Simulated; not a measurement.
Input for the program (plane-wave DFT, PAW):

```yaml
crystal:
  lattice:
    - [-3.1209440626, 3.1209440626, 5.900767216]
    - [3.1209440626, -3.1209440626, 5.900767216]
    - [3.1209440626, 3.1209440626, -5.900767216]
  atoms:
    - { symbol: Rb, position: [0.75, 0.25, 0.5] }
    - { symbol: Rb, position: [0.25, 0.75, 0.5] }
    - { symbol: Rb, position: [0.5, 0.5, 0.0] }
    - { symbol: Zn, position: [0.0, 0.0, 0.0] }
basis:
  ecutwfc: 420
kpoints:
  mp_grid: { grid: [10, 10, 10] }
hamiltonian:
  xc: pbe
scf:
  occupations: { method: gaussian, width: 0.1 }
output:
  forces: true
  stress: true
  eigenvalues: true
```

Run as
```bash
dft run input.yaml --threads 1 --pin off --max-ram 1331MiB --backend cpu --events-out ev --progress --plain --runs-dir out
```

These are results of DFT PBE, scalar-relativistic, plane waves, PAW, not measurements.

Part of what the program printed, abridged:

```
Pseudopotentials: kind: paw
Pseudopotential: Rb, paw, valence charge 9, recommended cutoff 420 eV (normal)
Pseudopotential: Zn, paw, valence charge 12, recommended cutoff 420 eV (normal)
Functional definition: PBE
Crystal: 4 atoms, lattice volume = 229.901 Å³
Basis set: ecut = 420 eV, 4547 PW (Γ), exchange–correlation on 100×100×100 points (8 copies of the dense FFT grid, shifted against one another)
Bands: 24, of which v1, the nominal top of the filled ones, is band 20 counted from 1 (19 counted from 0)
Symmetry: 16 space group operations
Space group: I4/mmm (ITA 139), of the structure as read, at distance tolerance 6.1e-5 Å
k-points: 102 of 1000
Initial density: superposition of atomic densities (neutral atoms: chi_scale 0, normalization atom), corrected by the library's trained network
Initial wavefunctions: pseudopotential atomic-orbital guess
Functional: x = pbe(κ = 0.804, μ = 0.21951497), c = pbe(β = 0.06672455)
SCF iter   1: F=—  HF=-13120.364925 eV  |F-HF|=—  |Δ(HF+E_count)|=         —  Δρ=8.74e-4  dr2=2.67e-3  ethr=1.77e-3  ⟨swp⟩=6.4  Hψ=11143  notcnv=0
SCF iter   2: F=—  HF=-13120.365243 eV  |F-HF|=—  |Δ(HF+E_count)|=   3.18e-4  Δρ=7.11e-4  dr2=1.55e-3  ethr=6.84e-6  ⟨swp⟩=2.1  Hψ=5007  notcnv=0
SCF iter   3: F=—  HF=-13120.365985 eV  |F-HF|=—  |Δ(HF+E_count)|=   7.42e-4  Δρ=6.14e-4  dr2=8.00e-4  ethr=3.96e-6  ⟨swp⟩=2.0  Hψ=3209  notcnv=0
SCF iter   4: F=—  HF=-13120.365701 eV  |F-HF|=—  |Δ(HF+E_count)|=   2.84e-4  Δρ=2.36e-4  dr2=1.54e-4  ethr=2.05e-6  ⟨swp⟩=2.0  Hψ=3204  notcnv=0
SCF iter   5: F=—  HF=-13120.365702 eV  |F-HF|=—  |Δ(HF+E_count)|=   1.18e-6  Δρ=9.17e-5  dr2=3.73e-5  ethr=3.94e-7  ⟨swp⟩=2.0  Hψ=2696  notcnv=0
SCF iter   6: F=—  HF=-13120.365665 eV  |F-HF|=—  |Δ(HF+E_count)|=   3.69e-5  Δρ=2.30e-5  dr2=1.18e-6  ethr=9.56e-8  ⟨swp⟩=2.0  Hψ=2757  notcnv=0
SCF iter   7: F=—  HF=-13120.365665 eV  |F-HF|=—  |Δ(HF+E_count)|=   2.52e-7  Δρ=6.07e-6  dr2=1.31e-7  ethr=3.03e-9  ⟨swp⟩=2.0  Hψ=3224  notcnv=0
SCF iter   8: F=-13120.365665 eV  HF=-13120.365665 eV  |F-HF|=1.16e-8  |Δ(HF+E_count)|=   6.77e-9  Δρ=3.59e-6  dr2=2.63e-8  ethr=2.56e-10  ⟨swp⟩=6.0  Hψ=10978  notcnv=0
SCF 1 converged in 8 iterations: F = -13120.365665 eV  dr2 = 2.63e-8
SCF converged after 8 iterations
Free energy (F): -13120.365665 eV
Harris-Foulkes:  -13120.365665 eV  (|F-HF|=1.16e-8)
Internal energy: -13120.352751 eV  (E = F + TS)
E sigma→0 (E₀):  -13120.359208 eV
Entropy (-TS):   -0.012914 eV (-3.228 meV/atom)
Fermi energy:    3.542813 eV
--- Per-component energies (eV) ---
  E_band       = -348.892597
  E_kinetic    = 702.751765
  E_local      = -4145.879508  (includes V_loc(G=0)·N_el)
  E_nonlocal   = 1133.616656
  E_hartree    = 1461.199028
  E_xc         = -524.455984
  E_vxc        = -456.429547  (∫ρ·V_xc dr)
  E_paw        = -9680.381865  (= ΣΔE_a)
  E_vpaw       = -505.348519  (= ΣTr[D̂ρ^β])
  E_aug_tail   = -0.000369  (compensation charges beyond the density's cutoff)
  E_ewald      = -2067.202476
  E_smearing   = -0.012914  (= −TS)
--- Forces (eV/Å), atoms counted from 1 ---
  atom   1  Rb     0.00000000     0.00000000     0.00000000
  atom   2  Rb     0.00000000     0.00000000     0.00000000
  atom   3  Rb     0.00000000     0.00000000     0.00000000
  atom   4  Zn     0.00000000     0.00000000     0.00000000
--- Stress (GPa, compression-positive) ---
        0.353042       0.000000       0.000000
        0.000000       0.353042       0.000000
        0.000000       0.000000       0.354780
  P = ⅓ Tr σ = 0.3536 GPa (3.536 kbar)
--- Band table (eV; the first three rows and the last of 102) ---
  k-point 0: bands = ["-25.4147", "-25.2794", "-25.2650", "-9.6321", "-9.5132", "-9.5132", "-9.4686", "-9.4686", "-9.3490", "-9.3102", "-9.2905", "-9.2905", "-3.5830", "-3.5818", "-3.5810", "-3.5810", "-3.5793", "-0.4271", "3.1664", "3.9880", "4.3649", "4.3649", "5.0235", "5.5817"]
  k-point 1: bands = ["-25.4145", "-25.2789", "-25.2658", "-9.6341", "-9.5203", "-9.5135", "-9.4655", "-9.4519", "-9.3443", "-9.3117", "-9.3096", "-9.2886", "-3.5828", "-3.5815", "-3.5812", "-3.5810", "-3.5790", "-0.3687", "3.0572", "3.9878", "4.2441", "4.2816", "5.3754", "5.6170"]
  k-point 2: bands = ["-25.4140", "-25.2773", "-25.2678", "-9.6402", "-9.5376", "-9.5140", "-9.4547", "-9.4080", "-9.3589", "-9.3324", "-9.3175", "-9.2846", "-3.5827", "-3.5816", "-3.5810", "-3.5810", "-3.5785", "-0.2172", "2.8021", "3.9891", "4.1266", "4.3431", "5.1079", "5.5051"]
  k-point 101: bands = ["-25.4128", "-25.2813", "-25.2651", "-9.5783", "-9.5783", "-9.5656", "-9.3953", "-9.3858", "-9.3858", "-9.3393", "-9.3068", "-9.3068", "-3.5833", "-3.5828", "-3.5817", "-3.5817", "-3.5793", "-0.0488", "2.1756", "3.7317", "4.5790", "4.5790", "4.6311", "5.7858"]
```

The run converged.

Timing: the PBE single point behind this (4 atoms in its input) took 54 s of wall time on one thread (processor not recorded). The program was a development build.
